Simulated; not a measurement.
NbAs (I4_1md), relaxed with LDA (plane waves, PAW): a = b = 3.417 Å, c = 11.531 Å, α = β = γ = 90.00°.

```
Quantity              Value
--------------------  -----
ΔH_f (eV/atom)        -0.77
B₀ by P(V) fit (GPa)    183
```

Problem. The same phase is relaxed and computed with PBE in the same code. What are the cell and these values now?

Solution. a = b = 3.4731 Å, c = 11.7496 Å, α = β = γ = 90.00°.

- ΔH_f (eV/atom) = -0.69
- B₀ by P(V) fit (GPa) = 160

All cells were relaxed under the symmetry of their starts (and spin orders); stability against distortions was not tested throughout. Named crystals with no word on spin ran without spin polarisation. Scalar-relativistic: spin–orbit coupling is off unless named, which matters more the heavier the elements.

Potentials: the earlier of the program's two PAW sets. The files were generated under PBE; for other functionals the program regenerates the frozen cores, and for LDA and PBEsol the local potential too.

The program is a plane-wave DFT code.

Formation energies count from the lowest solids of the elements computed at the same level, not from gases.
